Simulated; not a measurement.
Here is the system:

InP (wurtzite)

Space group P6₃mc (No. 186); a = 4.1690 Å, b = 4.1690 Å, c = 6.8456 Å, α = 90.00°, β = 90.00°, γ = 120.00°

| atom | site | symmetry | x | y | z |
|---|---|---|---|---|---|
| In | 2b | 3m. | 0.3333 | 0.6667 | 0.4999 |
| P | 2b | 3m. | 0.3333 | 0.6667 | 0.1253 |

The volume is varied about the relaxed value V₀ at fixed cell shape. The atoms relax within the cell's symmetry.

These are r2SCAN (plane waves to 500 eV, PAW, scalar-relativistic) values and carry that method's errors. k mesh 10×10×5 (Γ-centred), Fermi-Dirac smearing 0.05 eV. E stands for the smeared free energy. Stress and pressure are positive under compression. With the shape held, the modulus is that of even scaling; a crystal free to change shape is softer. InP was placed on the wurtzite prototype; this metastable polytype is known from nanowires, while bulk InP at ambient conditions is zincblende (space group No. 216). InP was relaxed with its symmetry unable to fall. ΔE is measured from the relaxed starting cell.

The scan covers V/V₀ from 0.840 to 1.160 in 11 points.

Task: What is ΔE at V/V₀ = 1.160?

Result: 105.9 meV/atom.

Task: What pressure does the cell carry at V/V₀ = 0.840?

Result: 17.5 GPa.

Task: What is ΔE at V/V₀ = 0.840?

Result: 192.6 meV/atom.

(Under strain, the slope of the energy per volume gives the stress and its curvature an elastic modulus.)
